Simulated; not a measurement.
TiAl₂ in space group Fddd (No. 70; Al on 16f, Ti on 8b) under volume change, plane-wave PAW PBEsol, shape and atoms relaxed at each volume.

```json
[
 {"V (Å³/atom)": "14.766", "E − E(relaxed) (meV/atom)": "49.5", "P (GPa)": "11.80"},
 {"V (Å³/atom)": "15.253", "E − E(relaxed) (meV/atom)": "20.8", "P (GPa)": "7.23"},
 {"V (Å³/atom)": "15.740", "E − E(relaxed) (meV/atom)": "4.9", "P (GPa)": "3.32"},
 {"V (Å³/atom)": "16.227", "E − E(relaxed) (meV/atom)": "0.0", "P (GPa)": "0.00"},
 {"V (Å³/atom)": "16.714", "E − E(relaxed) (meV/atom)": "4.4", "P (GPa)": "-2.79"},
 {"V (Å³/atom)": "17.200", "E − E(relaxed) (meV/atom)": "16.6", "P (GPa)": "-5.23"},
 {"V (Å³/atom)": "17.687", "E − E(relaxed) (meV/atom)": "35.8", "P (GPa)": "-7.34"}
]
```

Question: What does a third-order Birch–Murnaghan fit give for V₀, B₀ and B′?

Answer: V₀ = 16.23 Å³/atom, B₀ = 102 GPa, B′ = 4.2.

The start of the workflow was typed in or built on a structure type; neither database checked (COD, Materials Project) lists it. COD files the formula under space group No. 65. Whether it is the stable phase at ambient conditions was not checked. Symmetry was held in the PBEsol relaxation. At this level the phase is dynamically unstable (imaginary phonons). No spin polarisation was allowed.

Potentials: the earlier of the program's two PAW sets. The files were generated under PBE; for other functionals the program regenerates the frozen cores, and for LDA and PBEsol the local potential too.
